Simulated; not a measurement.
According to plane-wave PAW PBEsol, NiTe in the NiAs type structure (P6_3/mmc) relaxes to a = 3.971 Å, c = 5.181 Å. Against the elements it lies at -21 kJ/mol of atoms, with no fitted shifts.

Electronic character: metallic (no gap). Gap from PBEsol with spin–orbit coupling: none (metallic). The magnetic state found is non-magnetic (starting moments vanished).

An equation-of-state fit gives a bulk modulus of 118 GPa. Bader charges are Ni -0.03, Te +0.03 e.

The workflow started from an entry of the Crystallography Open Database (COD). Whether it is the stable phase at ambient conditions was not checked. The PBEsol relaxation kept the symmetry of its start; its stability against distortions is not shown here. The workflow began spin-polarised and lost its moments. The references are the lowest solids computed at this level, not always the standard phases. Scalar-relativistic: spin–orbit coupling is off unless named, which matters more the heavier the elements.

Potentials: the later of the program's two PAW sets.
